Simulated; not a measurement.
Consider the following.

MnZn3:
```xyz
4
Lattice="3.8095 0.0000 0.0000 0.0000 3.8095 0.0000 0.0000 0.0000 3.8095" Properties=species:S:1:pos:R:3 pbc="T T T"
Mn     0.0000     0.0000     0.0000
Zn     0.0000     1.9047     1.9047
Zn     1.9047     0.0000     1.9047
Zn     1.9047     1.9047     0.0000
```
The run is spin-polarised, in the one order tried: ferromagnetic.

This is the r²SCAN-relaxed structure.

All from r²SCAN in a plane-wave PAW code, unless another level is named. Estimate the Bader charges.

Mn +0.44, Zn -0.15 e.

Space group Pm-3m (Cu3Au type). The workflow started from an entry of the Crystallography Open Database (COD). Its standing as an ambient phase is unchecked. The cell was relaxed with r²SCAN under the symmetry of its start; whether a distortion lowers the energy is not shown. Spin order of the final state: ferromagnetic, the only order run, not a proven ground state. The cell computed holds one magnetic atom, so no antiferromagnetic order was within reach. Other orbital occupations within this spin state were not tried. For itinerant 3d metals, meta-GGAs of the SCAN family and hybrids are commonly reported to give too large moments.

Potentials: the later of the program's two PAW sets.
